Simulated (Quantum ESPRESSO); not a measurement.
## Electric field gradients in Mg3ZnO4 (changed cell)

```
CELL_PARAMETERS angstrom
      4.29001     0.00000     0.00000
      0.00000     4.29001     0.00000
      0.00000     0.00000     4.29001
ATOMIC_POSITIONS crystal
  Zn 0.00000 0.00000 0.00000
  O  0.50000 0.00000 0.00000
  Mg 0.00000 0.50000 0.50000
  O  0.50000 0.50000 0.50000
  Mg 0.50000 0.00000 0.50000
  O  0.00000 0.00000 0.50000
  Mg 0.50000 0.50000 0.00000
  O  0.00000 0.50000 0.00000
```
The cell was made here from a computed Materials Project entry: one of 4 Mg replaced by Zn, cell and atoms relaxed (PBE without dispersion, pw.x of a modified build of Quantum ESPRESSO, symmetry kept). The parent is MgO in Fm-3m. The swapped cell is a model, not a known phase. Stability against distortions was not tested.

Convention: |Vzz| is the largest principal value, η_Q = (Vxx − Vyy)/Vzz, |C_Q| = |eQVzz/h|. Cores are frozen. Against all-electron runs on small test molecules, this scheme's |Vzz| missed by −2 to +6 % on O.

Quadrupole moments taken as inputs (sizes, barn, from the tables of PySCF and pymatgen): ⁶⁷Zn 0.15, ¹⁷O 0.0256, ²⁵Mg 0.199.

Problem. What do the calculations give at each independent site (field gradients by a PBE PAW density (pw.x of Quantum ESPRESSO, JTH datasets) with the all-electron reconstruction of Petrilli and co-workers, 22.5 Ha, k-mesh 5×5×5 through Γ)?

Solution. 
```json
[
 {"site": "Zn (atom 1)", "site symmetry": "m-3m", "Vzz (10²¹ V/m²)": "0", "η_Q": "–", "∣C_Q∣ (MHz)": "0 (⁶⁷Zn)"},
 {"site": "O1 (atoms 2, 6, 8)", "site symmetry": "4/mmm", "Vzz (10²¹ V/m²)": "3.98", "η_Q": "0.00", "∣C_Q∣ (MHz)": "2.46 (¹⁷O)"},
 {"site": "Mg (atoms 3, 5, 7)", "site symmetry": "4/mmm", "Vzz (10²¹ V/m²)": "under 0.2", "η_Q": "–", "∣C_Q∣ (MHz)": "under 0.94 (²⁵Mg)"},
 {"site": "O2 (atom 4)", "site symmetry": "m-3m", "Vzz (10²¹ V/m²)": "0", "η_Q": "–", "∣C_Q∣ (MHz)": "0 (¹⁷O)"}
]
```
